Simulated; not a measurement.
Input and command of a calculation (plane waves; scalar-relativistic PAW potentials unless the input names others):

```yaml
crystal:
  lattice:
    - [0.0, 3.9093638437, 3.9093638437]
    - [3.9093638437, 0.0, 3.9093638437]
    - [3.9093638437, 3.9093638437, 0.0]
  atoms:
    - { symbol: Na, position: [0.25, 0.25, 0.25] }
    - { symbol: Na, position: [0.75, 0.75, 0.75] }
    - { symbol: Na, position: [0.5, 0.5, 0.5] }
    - { symbol: Ga, position: [0.0, 0.0, 0.0] }
basis:
  ecutwfc: 420
kpoints:
  mp_grid: { grid: [10, 10, 10] }
hamiltonian:
  XC: pbe
scf:
  occupations: { method: gaussian, width: 0.1 }
  max_iter: 100
output:
  forces: true
  eigenvalues: true
  stress: true
```

```bash
dft run input.yaml --threads 1 --pin off --max-ram 1331MiB --backend cpu --events-out ev --progress --plain --runs-dir out
```

Problem. What will the program do with this input?

Solution. The program refuses it, because of a misspelt key (the key hamiltonian.xc typed as XC). With the key spelt rightly it is accepted.

Abridged log:
```
Error: YAML parse error: error: line 16 column 3: unknown field `XC`, expected one of xc, dispersion, noncollinear_xc, pseudopotentials, hubbard, deformation_potential_offset, integrals
  --> <input>:16:3
   |
14 |   mp_grid: { grid: [10, 10, 10] }
15 | hamiltonian:
16 |   XC: pbe
   |   ^ unknown field `XC`, expected one of xc, dispersion, noncollinear_xc, pseudopotentials, hubbard, deformation_potential_offset, integrals
17 | scf:
18 |   occupations: { method: gaussian, width: 0.1 }
   |
```